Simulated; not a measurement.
Clean, relaxed (101) surface of Ti$_{2}$O, space group P-3m1 (No. 164) (top face towards +c; atoms held fixed, by place in the list: 1, 2, 3, 4, 5, 6):

```xyz
12
Lattice="2.9790 0.0000 0.0000 -1.4895 5.4540 0.0000 0.0000 0.0000 24.1243" Properties=species:S:1:pos:R:3 pbc="T T T"
Ti    1.4895    5.1407    8.5000
O     1.4895    1.2203    8.6527
Ti    0.0000    2.7540    8.8053
Ti    1.4895    0.9070   10.7730
O     0.0000    2.4406   10.9257
Ti    1.4895    3.9743   11.0783
Ti    0.0010    2.1173   13.0359
O     1.4901    3.6483   13.1687
Ti    0.0010    5.1631   13.3755
Ti    1.4903    3.5271   15.2349
O     0.0029    4.9798   15.6438
Ti    0.0038    0.9530   15.5127
```

Level of theory: DFT PBE, scalar-relativistic, plane waves, PAW. Plane waves to 420 eV, a k mesh through Γ of 10×6×1 on the computed 12-atom cell and Gaussian smearing (0.10 eV); no spin polarisation. The cell repeats along c with a dipole correction in the vacuum.

H (atom) is adsorbed on the top face, one adsorbate per 16.2 Å², and relaxed from 2 starting sites (fractions of a and b). E_ads counts from the clean slab and the free adsorbate (spin-polarised where it has unpaired electrons); negative means bound. Heights count from the highest slab atom after relaxation. Δφ is the top face's. Δp counts per cell along +c. Bonded neighbours lie within 1.25 times the sum of covalent radii (1.35 for H) and, on that scale, within 12 % of the closest. With the adsorbate the cell is lengthened along c to keep the vacuum.

| start | ends at | E_ads (eV) | height (Å) | shortest contact | Δφ (eV) | Δp (e·Å) |
| --- | --- | --- | --- | --- | --- | --- |
| top (O) at (0.46, 0.91) | (0.89, 0.96), 1 bonded neighbour (O), largest slab move 1.6 Å | -1.16 | 0.96 | H–O 0.97 Å | -1.15 | +0.105 |
| hollow (Ti-Ti-Ti) at (0.67, 0.33) | (0.68, 0.36), 3 bonded neighbours (Ti) | -3.42 | 0.77 | H–Ti 1.91 Å | -0.56 | +0.050 |

Among the sites tried, the lowest end comes from the hollow (Ti-Ti-Ti) at (0.67, 0.33) start; other sites may lie lower.

Each end is the local minimum or symmetric point that its start leads to. Where slab atoms move by over 1 Å the face has restacked or been rebuilt, which that row's energy includes. The slab is only 7.1 Å thick, so the energies aren't converged with thickness.

Spin polarisation was left out, and a magnetic state may lie lower.

Wall time of the runs, where recorded: PBE single point, 23 s on one thread (processor not recorded); PBE cell relaxation (3 atoms), 66 s on one thread of Intel Xeon Platinum 8259CL (Skylake/Cascade Lake); PBE relaxation (3 runs, 12 to 13 atoms), 6.4 to 18 min each on 2 threads of AMD EPYC 7R43 (Zen 3). Launch command of the longest: `dft run input.yaml --threads 2 --pin off --max-ram 5120MiB --backend cpu --events-out ev --progress --plain --runs-dir out`. Each time covers all that its run computed. Some hosts were shared, so the times are rough. The program was a development build.
